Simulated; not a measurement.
**CsIr₃S₂, settings compared**

input.yaml:

```yaml
crystal:
  lattice:
    - [5.94208849, 0.0, 0.0]
    - [-2.97104424, 5.14599991, 0.0]
    - [0.0, 0.0, 4.87496934]
  atoms:
    - { symbol: S, position: [0.6667, 0.3333, 0.293] }
    - { symbol: S, position: [0.3333, 0.6667, 0.707] }
    - { symbol: Ir, position: [0.5, 0.0, 0.0] }
    - { symbol: Ir, position: [0.0, 0.5, 0.0] }
    - { symbol: Ir, position: [0.5, 0.5, 0.0] }
    - { symbol: Cs, position: [0.0, 0.0, 0.5] }
  symmetry: { tolerance: 0.0003 }
kpoints:
  mp_grid: { grid: [4, 4, 4], shift: [0, 0, 0] }
magnetization:
  spin_polarized: false
scf:
  occupations: { method: cold, width: 0.0397 }
hamiltonian:
  pseudopotentials: { kind: paw }
  xc: r2scan
basis:
  ecutwfc: 500
output:
  forces: true
  stress: true
  eigenvalues: true
```

The command:

```bash
dft run input.yaml --threads 1 --pin off --max-ram 2560MiB --backend cpu --events-out ev --progress --plain --runs-dir out
```

Origin of the cell: a known structure type with other elements, at an estimated volume, so it need not be a known compound.

Output of this run (shortened):

```
Warning: the atoms were moved onto the symmetric positions of the space group found under crystal.symmetry.tolerance 3.0e-4 (fractional; no operation is sought that the atoms, as they stand i […]
Pseudopotentials: kind: paw
Pseudopotential: S, paw, valence charge 6, recommended cutoff 500 eV (meta_gga), S.paw
Pseudopotential: Ir, paw, valence charge 17, recommended cutoff 500 eV (meta_gga), Ir.paw
Pseudopotential: Cs, paw, valence charge 9, recommended cutoff 500 eV (meta_gga), Cs.paw
Functional definition: r2SCAN
  exchange = r2scan_x(k0 = k0, k1 = k1, a1 = a1)
  correlation = r2scan_c
Crystal: 6 atoms, lattice volume = 149.067 Å³
Basis set: ecut = 500 eV, 3725 PW (Γ), exchange–correlation on 180×180×144 points (64 copies of the dense FFT grid, shifted against one another)
Bands: 44, of which v1, the nominal top of the filled ones, is band 36 counted from 1 (35 counted from 0)
[… 12 lines left out …]
Initial density: superposition of atomic densities (neutral atoms: chi_scale 0, normalization atom), corrected by the library's trained network
Functional: x = r2scan, c = r2scan; τ floored in thin density (d = 2e-4 eV/Å³)
SCF iter   1: F=—  HF=-43342.241121 eV  Δρ=1.54e-2  dr2=3.07e-1  dr2_τ=2.23e-1  defer=1
SCF iter   2: F=—  HF=-43342.398390 eV  S|Δr|=    0.00e0  Δρ=1.94e-2  dr2=6.27e-1  dr2_τ=8.62e-2  defer=31
SCF iter   3: F=—  HF=-43342.292296 eV  S|Δr|=    0.00e0  Δρ=5.57e-3  dr2=5.39e-2  dr2_τ=7.65e-4  defer=31
SCF iter   4: F=—  HF=-43342.285829 eV  S|Δr|=    0.00e0  Δρ=2.20e-3  dr2=4.24e-3  dr2_τ=4.72e-4  defer=31
SCF iter   5: F=—  HF=-43342.285378 eV  S|Δr|=    0.00e0  Δρ=4.87e-4  dr2=1.40e-4  dr2_τ=2.14e-5  defer=31
SCF iter   6: F=—  HF=-43342.285401 eV  S|Δr|=    0.00e0  Δρ=1.29e-4  dr2=2.59e-5  dr2_τ=1.45e-6  defer=18
SCF iter   7: F=—  HF=-43342.285334 eV  S|Δr|=    0.00e0  Δρ=4.41e-5  dr2=1.88e-6  dr2_τ=1.36e-7  defer=18
SCF iter   8: F=—  HF=-43342.285334 eV  S|Δr|=    0.00e0  Δρ=1.87e-5  dr2=2.96e-7  dr2_τ=2.50e-8  defer=18
SCF iter   9: F=-43342.285334 eV  HF=-43342.285334 eV  S|Δr|=    0.00e0  Δρ=4.66e-6  dr2=2.16e-8  dr2_τ=3.69e-9
SCF 1 converged in 9 iterations: F = -43342.285334 eV  dr2 = 2.16e-8
SCF converged after 9 iterations
Stability not checked: this state was not tested for a lower state beside it, because cold or Methfessel-Paxton smearing, or corrected tetrahedra, fill the levels in a way that the test cannot read (fill_not_monotonic; […]
Free energy (F): -43342.285334 eV
Harris-Foulkes:  -43342.285334 eV  (|F-HF|=3.51e-9)
Internal energy: -43342.285571 eV  (E = F + TS)
E sigma→0 (E₀):  -43342.285413 eV
Entropy (-TS):   0.000237 eV (0.040 meV/atom)
Fermi energy:    9.276246 eV
--- Per-component energies (eV) ---
  E_band       = -1022.735512
  E_kinetic    = 2225.494601
  E_local      = -7733.272303  (includes V_loc(G=0)·N_el)
  E_nonlocal   = 313.355578
  E_hartree    = 3082.765546
  E_xc         = -1106.516126
  E_vxc        = -1319.860265  (∫ρ·V_xc dr)
  E_paw        = -34063.562637  (= ΣΔE_a)
  E_vpaw       = -752.260021  (= ΣTr[D̂ρ^β])
  E_aug_tail   = -0.000061  (compensation charges beyond the density's cutoff)
  E_vtau       = 78.269619  (kinetic-family band-sum trace: ∫τ·v_τ [+ j·A + Jᵃ·Aᵃ] dr)
  E_ewald      = -6059.429834
  E_core_change = -1.120335  (= ΣΔE_core)
  E_smearing   = 0.000237  (= −TS)
  Σ components = -43342.285334   (vs F -43342.285334, Δ=0.00e0)
[… 2 lines left out …]
  atom   2  S     -0.000000    -0.000000    -0.528280
  atom   3  Ir     0.000000     0.000000    -0.000000
  atom   4  Ir     0.000000    -0.000000     0.000000
  atom   5  Ir     0.000000    -0.000000     0.000000
  atom   6  Cs     0.000000     0.000000     0.000000
  max |Σ_I F_I| component: 1.11e-16 eV/Å
--- Stress (GPa, compression-positive) ---
       -7.336080      -0.000000      -0.000000
       -0.000000      -7.336080      -0.000000
       -0.000000      -0.000000       2.946223
  P = ⅓ Tr σ = -3.9086 GPa (-39.086 kbar)
```

The same input was run again with these changes:

1. `basis.ecutwfc` 500 → "29.4 Ry"; `kpoints.mp_grid.grid` [4, 4, 4] → [3, 3, 3]; `scf.mixing.algorithm` default → msr1; `scf.mixing.beta` default → 0.9; `scf.mixing.ndim` default → 2
2. `scf.mixing.algorithm` default → anderson; `scf.mixing.beta` default → 0.2
3. `scf.initial_density.chi_scale` default → 0.1; `kpoints.mp_grid.shift` [0, 0, 0] → [0.5, 0.5, 0.5]
4. `scf.occupations` { method: cold, width: 0.0397 } → { method: fermi_dirac, width: 2.0 }; `scf.max_iter` default → 60

```tsv
run	end	SCF iterations	P (GPa)	max force component (eV/Å)	moment (μB)	ΔE(σ→0) (meV/atom)
base	converged	9	-3.91	0.528	–	0
1	converged	18	-3.89	0.607	–	22.73
2	converged	12	-3.91	0.528	–	0.00
3	converged	12	-3.99	0.559	–	1.31
4	converged	8	17.50	4.618	–	-329.37
```

Energies are compared only where functional, datasets, charge and starting cell are the same.

Not properties of the system: run 1 (too coarse or loose: `kpoints.mp_grid.grid` = [3, 3, 3]), run 4 (a smearing of electronvolts).

Caveats of the base run: no moments, though an odd count or open d shells may carry them; no spin-orbit coupling, though heavy elements are present; the k mesh is coarse if the cell is a metal.

Run 1: the cutoff lies below the datasets' advice.
Run 3: the k mesh keeps only part of the crystal's symmetry.
Run 4: wide smearing.

The base run took 12 s on 1 thread of Intel(R) Xeon(R) Platinum 8375C CPU @ 2.90GHz (Ice Lake) (shared host), peak memory 0.81 GiB, from the program's own first density.
